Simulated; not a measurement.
**Data sheet: NbIr$_{3}$ (DFT)**

NbIr3:
```cif
data_Ir3Nb
_chemical_formula_sum 'Nb1 Ir3'
_space_group_name_H-M_alt 'P 1'
_space_group_IT_number 1
_cell_length_a 3.92132
_cell_length_b 3.92132
_cell_length_c 3.92132
_cell_angle_alpha 90.000
_cell_angle_beta 90.000
_cell_angle_gamma 90.000
loop_
_space_group_symop_operation_xyz
  'x, y, z'
loop_
_atom_site_label
_atom_site_type_symbol
_atom_site_fract_x
_atom_site_fract_y
_atom_site_fract_z
_atom_site_occupancy
Nb1 Nb 0.00000 0.00000 0.00000 1
Ir1 Ir 0.00000 0.50000 0.50000 1
Ir2 Ir 0.50000 0.00000 0.50000 1
Ir3 Ir 0.50000 0.50000 0.00000 1
```

Space group Pm-3m (No. 221), Cu3Au type; conventional cell a = b = c = 3.9213 Å, α = β = γ = 90.00°.

Method: DFT-PBE with PAW potentials. Geometry: relaxed at this level of theory. Other levels are named where they apply.

### Cell and energy

```json
{
 "volume_per_atom": "15.07 Å³",
 "density": "18.44 g/cm³",
 "Formation energy from the elements (no fitted shifts)": "-0.62 eV/atom"
}
```

### Electronic structure

```json
{
  "electronic_character": "metallic (no gap)",
  "Density of states at the Fermi level": "0.35 states/eV per atom (mean over ±0.08 eV)"
}
```

### Mechanics

```json
{
  "Bulk modulus (Birch–Murnaghan fit)": "314 GPa",
  "Pressure derivative B′": "4.8"
}
```

The workflow started from an entry of the Crystallography Open Database (COD). Whether it is the stable phase at ambient conditions was not checked. Symmetry was held in the PBE relaxation; its stability against distortions is not shown here. The run is not spin-polarised. The references are the lowest solids computed at this level, not always the standard phases. Spin–orbit coupling is left out wherever it is not named.

Potentials: the later of the program's two PAW sets.
